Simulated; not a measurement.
## Notes on a calculation: RaS (WC-type structure)

Level of theory: DFT, r²SCAN, scalar-relativistic, no spin polarisation; plane waves to 600 eV with PAW datasets, 6×6×6 k-mesh, Gaussian smearing of 0.05 eV; PAW files: the program's generated set soft_2.

This is a trial structure: the heavier alkaline earths' oxides and chalcogenides take the rock-salt structure.

The start:

```cif
data_structure
_symmetry_space_group_name_H-M 'P 1'
_symmetry_Int_Tables_number 1
_cell_length_a 4.7111
_cell_length_b 4.7111
_cell_length_c 4.5978
_cell_angle_alpha 90.000
_cell_angle_beta 90.000
_cell_angle_gamma 120.000
_cell_volume 88.37
loop_
_atom_site_label
_atom_site_type_symbol
_atom_site_fract_x
_atom_site_fract_y
_atom_site_fract_z
_atom_site_occupancy
Ra1 Ra 0.00000 0.00000 0.00000 1
S1 S 0.66667 0.33333 0.50000 1
```

The first steps of the search for zero pressure:

```csv
run,level,k-mesh,kind,V (Å³/atom),P (GPa),gap on the mesh (eV)
1,PBE,6×6×4,fixed cell,44.19,-5.0,1.54
2,PBE,6×6×4,"shape and atoms relaxed, volume fixed",44.19,-4.8,1.60
```

Q: At which volume does r²SCAN reach zero pressure?

A: 35.64 Å³/atom, about 19.3 % under the start.

The steps that followed:

```csv
run,level,k-mesh,kind,V (Å³/atom),P (GPa),E − E(final) (meV/atom),gap on the mesh (eV)
3,PBE,6×6×4,"shape and atoms relaxed, volume fixed",42.78,-4.3,–,1.68
4,PBE,6×6×4,"shape and atoms relaxed, volume fixed",40.64,-3.4,–,1.80
5,PBE,6×6×4,"shape and atoms relaxed, volume fixed",38.61,-2.3,–,1.92
6,PBE,6×6×4,"shape and atoms relaxed, volume fixed",36.68,-0.8,–,2.00
7,PBE,6×6×4,"shape and atoms relaxed, volume fixed",35.78,0.0,–,2.02
8,r²SCAN,6×6×6,"shape and atoms relaxed, volume fixed",35.78,-0.2,0.1,2.44
9,r²SCAN,6×6×6,"shape and atoms relaxed, volume fixed",35.64,0.0,0.0,2.44
```

Cell and atoms are those of this level's equilibrium.

The final structure (symmetry read at 0.01 Å). Symmetry: P-6m2, No. 187, hexagonal system. The conventional cell has a = 4.485 Å, b = 4.485 Å, c = 4.092 Å, α = 90.00°, β = 90.00°, γ = 120.00°. Ra (site symmetry -6m2) has 6 S at 3.30 Å as nearest neighbours. S (site symmetry -6m2) has 6 Ra at 3.30 Å as nearest neighbours. (Shells end 15 % past the nearest neighbour.)

```tsv
atom	site	symmetry	x	y	z
Ra	1a	-6m2	0.0000	0.0000	0.0000
S	1f	-6m2	0.6667	0.3333	0.5000
```

- At the final geometry the gap, band path included, is 2.44 eV.
- The equation of state gives B0 = 38 GPa and B0′ = 4.2.
- The elastic tensor is positive definite (smallest eigenvalue 13.3 GPa).
- Against the elements' standard states, run alike and uncorrected, the formation energy is -2.14 eV/atom.
- The runs in the table took roughly 5 core-minutes.

**What lies behind the numbers.**

Formal charges Ra²⁺, S²⁻ balance and leave closed shells on every ion, so a band insulator is expected, and the gap is 2.44 eV.

Bader charges against formal ones: Ra +1.49 (+2), S −1.49 (−2). The cations give up 74 % of the formal charge; Bader charges stay under formal ones because the anions' density reaches into the cations' basins.

Semilocal functionals underestimate band gaps, commonly by a third or more. For elements this heavy, spin–orbit coupling would shift levels and gaps; it isn't included here.
